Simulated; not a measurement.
Input file for the program:

Input:
```yaml
crystal:
  lattice:
    - [2.2643754159, 0.0, 0.0]
    - [-1.132187708, 1.9610066339, 0.0]
    - [0.0, 0.0, 3.5595945493]
  atoms:
    - { symbol: Be, position: [0.3333333333, 0.6666666667, 0.75] }
    - { symbol: Be, position: [0.6666666667, 0.3333333333, 0.25] }
kpoints:
  mp_grid: { grid: [21, 21, 12] }
hamiltonian:
  xc: r2scan
  pseudopotentials: { paw: { folder: ./paw }, kind: paw }
scf:
  occupations: { method: gaussian, width: 0.1 }
relax:
  f_tol: 0.01
  max_steps: 60
  cell: { stress_tol: 0.03 }
output: { eigenvalues: true }
```

Output (shortened):

```
Pseudopotential: Be, paw, valence charge 2
Functional definition: r2SCAN
Crystal: 2 atoms, lattice volume = 15.806 Å³
Basis set: ecut = 500 eV, 391 PW (Γ), exchange–correlation on 72×72×108 points (64 copies of the dense FFT grid, shifted against one another)
Bands: 6, of which v1, the nominal top of the filled ones, is band 2 counted from 1 (1 counted from 0)
Symmetry: 24 space group operations
Space group: P63/mmc (ITA 194), of the structure as read, at distance tolerance 2.5e-5 Å
k-points: 336 of 5292
iter 1 solved again at ethr=5.78e-4 eV; its pass at ethr=3.10e-3 eV (dr2=2.31e-2 eV) is discarded
SCF iter   1: F=—  HF=-186.613484 eV  |F-HF|=—  |Δ(HF+E_count)|=         —  Δρ=1.43e-2  dr2=2.30e-2  dr2_τ=5.71e-2  ethr=5.78e-4  ⟨swp⟩=1.0  Hψ=22103  notcnv=0
preconditioner: auto → none
SCF iter   2: F=—  HF=-186.662801 eV  |F-HF|=—  |Δ(HF+E_count)|=   4.93e-2  Δρ=8.72e-3  dr2=8.59e-3  dr2_τ=4.06e-4  ethr=5.76e-4  ⟨swp⟩=2.8  Hψ=3995  notcnv=0
SCF iter   3: F=—  HF=-186.672467 eV  |F-HF|=—  |Δ(HF+E_count)|=   9.67e-3  Δρ=1.06e-3  dr2=1.46e-4  dr2_τ=8.30e-6  ethr=2.15e-4  ⟨swp⟩=1.9  Hψ=2675  notcnv=0
SCF iter   4: F=—  HF=-186.672433 eV  |F-HF|=—  |Δ(HF+E_count)|=   3.49e-5  Δρ=2.53e-4  dr2=8.15e-6  dr2_τ=4.66e-8  ethr=3.65e-6  ⟨swp⟩=1.0  Hψ=2016  notcnv=0
SCF iter   5: F=—  HF=-186.672430 eV  |F-HF|=—  |Δ(HF+E_count)|=   2.06e-6  Δρ=3.44e-6  dr2=8.91e-10  dr2_τ=8.11e-11  ethr=2.50e-9  ⟨swp⟩=3.0  Hψ=6485  notcnv=0
SCF iter   6: F=-186.672430 eV  HF=-186.672430 eV  |F-HF|=1.19e-12  |Δ(HF+E_count)|=  2.01e-10  Δρ=1.76e-7  dr2=2.28e-12  dr2_τ=1.45e-12  ethr=2.23e-11  ⟨swp⟩=1.4  Hψ=5261  notcnv=0
SCF 1 converged in 6 iterations: F = -186.672430 eV  dr2 = 2.28e-12
relax step   1: F+E_penalty+E_count = -186.67243044 eV  Δ(F+E_penalty+E_count) = +0.000e0 eV  max|allowed force component| = 1.295e-16 eV/Å  Δτ_max = 0.0000 Å  P = -0.008 GPa  Ω = 15.806 Å³  (6 SCF iters, dr2 threshold 1.00e-7 eV, accepted)
Crystal: 2 atoms, lattice volume = 15.802 Å³
iter 1 solved again at ethr=1.90e-7 eV; its pass at ethr=3.10e-3 eV (dr2=7.59e-6 eV) is discarded
SCF iter   1: F=—  HF=-186.672624 eV  |F-HF|=—  |Δ(HF+E_count)|=         —  Δρ=2.55e-4  dr2=7.23e-6  dr2_τ=1.62e-7  ethr=1.90e-7  ⟨swp⟩=2.7  Hψ=19797  notcnv=0
preconditioner: auto → none
SCF iter   2: F=—  HF=-186.672624 eV  |F-HF|=—  |Δ(HF+E_count)|=   3.82e-7  Δρ=1.24e-4  dr2=1.68e-6  dr2_τ=5.49e-9  ethr=1.81e-7  ⟨swp⟩=1.0  Hψ=2016  notcnv=0
SCF iter   3: F=-186.672624 eV  HF=-186.672624 eV  |F-HF|=7.72e-10  |Δ(HF+E_count)|=   1.08e-7  Δρ=3.90e-6  dr2=1.17e-9  dr2_τ=1.18e-11  ethr=5.00e-9  ⟨swp⟩=3.0  Hψ=6375  notcnv=0
SCF 2 converged in 3 iterations: F = -186.672624 eV  dr2 = 1.17e-9
relax step   2: F+E_penalty+E_count = -186.67262393 eV  Δ(F+E_penalty+E_count) = -1.935e-4 eV  max|allowed force component| = 1.295e-16 eV/Å  Δτ_max = 0.0000 Å  P = -0.015 GPa  Ω = 15.802 Å³  energy of the carried Pulay correction = +1.001e-7 eV  (3 SCF …
Crystal: 2 atoms, lattice volume = 15.802 Å³
iter 1 solved again at ethr=3.36e-9 eV; its pass at ethr=3.10e-3 eV (dr2=1.35e-7 eV) is discarded
SCF iter   1: F=—  HF=-186.672624 eV  |F-HF|=—  |Δ(HF+E_count)|=         —  Δρ=3.88e-6  dr2=1.14e-9  dr2_τ=2.84e-11  ethr=3.36e-9  ⟨swp⟩=3.0  Hψ=24309  notcnv=0
preconditioner: auto → none
SCF iter   2: F=—  HF=-186.672624 eV  |F-HF|=—  |Δ(HF+E_count)|=  4.45e-10  Δρ=2.00e-6  dr2=2.98e-10  dr2_τ=2.02e-12  ethr=2.85e-11  ⟨swp⟩=1.1  Hψ=2076  notcnv=0
SCF iter   3: F=-186.672624 eV  HF=-186.672624 eV  |F-HF|=1.14e-13  |Δ(HF+E_count)|=  1.82e-10  Δρ=4.63e-8  dr2=2.40e-13  dr2_τ=3.35e-15  ethr=1.00e-12  ⟨swp⟩=4.0  Hψ=7431  notcnv=0
SCF 3 converged in 3 iterations: F = -186.672624 eV  dr2 = 2.40e-13
relax step   3: F+E_penalty+E_count = -186.67262365 eV  Δ(F+E_penalty+E_count) = +2.850e-7 eV  max|allowed force component| = 1.850e-16 eV/Å  Δτ_max = 0.0000 Å  P = -0.015 GPa  Ω = 15.802 Å³  stress off target by 1.85e-2 GPa  SCF on the basis re-selected at …
basis re-selected at this cell: Δ(F+E_penalty+E_count) = +2.850e-7 eV, ΔP =  0.000 GPa vs the last step
the relaxation is at rest under the 24 symmetry operations that the run kept from its start: a minimum is not shown …
SCF converged after 3 iterations
Stability not checked: this state was not tested for a lower state beside it, because too few of the mixer's solves of this state at the end of the SCF gave a …
Free energy (F): -186.672624 eV
Harris-Foulkes:  -186.672624 eV  (|F-HF|=1.14e-13)
Internal energy: -186.671102 eV  (E = F + TS)
E sigma→0 (E₀):  -186.671863 eV
Entropy (-TS):   -0.001522 eV (-0.761 meV/atom)
Fermi energy:    8.273176 eV
--- Per-component energies (eV) ---
  E_band       = 11.146121
  E_kinetic    = 42.397430
  E_local      = 6.998532  (includes V_loc(G=0)·N_el)
  E_nonlocal   = 7.201326
  E_hartree    = 0.085952
  E_xc         = -38.968165
  E_vxc        = -44.507018  (∫ρ·V_xc dr)
  E_paw        = -120.852737  (= ΣΔE_a)
  E_vpaw       = -2.875793  (= ΣTr[D̂ρ^β])
  E_aug_tail   =  0.000000  (compensation charges beyond the density's cutoff)
  E_vtau       = 1.759739  (kinetic-family band-sum trace: ∫τ·v_τ [+ j·A + Jᵃ·Aᵃ] dr)
  E_ewald      = -83.509386
  E_core_change = -0.024054  (= ΣΔE_core)
  E_smearing   = -0.001522  (= −TS)
  E_closure    = 0.000000  (closes the sum)
  Σ components = -186.672624   (vs F -186.672624, Δ=0.00e0)
  [band-id]    e_kinetic+e_local+e_nonlocal+2·e_hartree+e_vxc+e_vpaw+e_augmentation_tail+e_vtau = 11.146121   (vs E_band 11.146121, Δ=-1.41e-7)
--- Forces (eV/Å), atoms counted from 1 ---
  atom   1  Be     0.00000000     0.00000000     0.00000000
  atom   2  Be     0.00000000     0.00000000     0.00000000
  max |Σ_I F_I| component: 3.70e-17 eV/Å
--- Stress (GPa, compression-positive) ---
       -0.018470       0.000000       0.000000
        0.000000      -0.018470       0.000000
        0.000000       0.000000      -0.009306
  P = ⅓ Tr σ = -0.0154 GPa (-0.154 kbar)
--- Band table (eV; the first three rows and the last of 336) ---
  k-point 0: bands = ["-4.0143", "3.4555", "9.2457", "25.6458", "25.6458", "28.6837"]
  k-point 1: bands = ["-3.9493", "3.0591", "9.7915", "25.7056", "25.7056", "28.6696"]
  k-point 2: bands = ["-3.7544", "2.1573", "11.1401", "25.8823", "25.8823", "28.6143"]
  k-point 335: bands = ["7.0726", "7.0726", "8.5440", "8.5440", "14.8705", "14.8705"]
--- Relaxed structure (2 steps of the walk, 2 accepted, 1 SCFs on fresh bases) ---
  F+E_penalty+E_count = -186.67262365 eV   max|allowed force component| = 1.850e-16 eV/Å   (the final SCF, on the basis selected at the relaxed cell)
  cell:  # Å, volume = 15.8016 Å³
    - [2.2612247340351677, 2.8827346128111547e-11, 0.0]
    - [-1.1306123670425492, 1.9582780633257526, 0.0]
    - [0.0, 0.0, 3.568481155684456]
  atoms:
    - { symbol: Be, position: [0.3333333333333334, 0.6666666666666666, 0.75] }
    - { symbol: Be, position: [0.6666666666666667, 0.3333333333333333, 0.25] }
```

Cost: around 17 core-seconds (rough) on shared cores.

Space group P6_3/mmc (hcp (Mg type)). The cell was relaxed with r²SCAN under the symmetry of its start.

Potentials: the earlier of the program's two PAW sets. The files were generated under PBE; for other functionals the program regenerates the frozen cores, and for LDA and PBEsol the local potential too.

The program is a plane-wave DFT code.
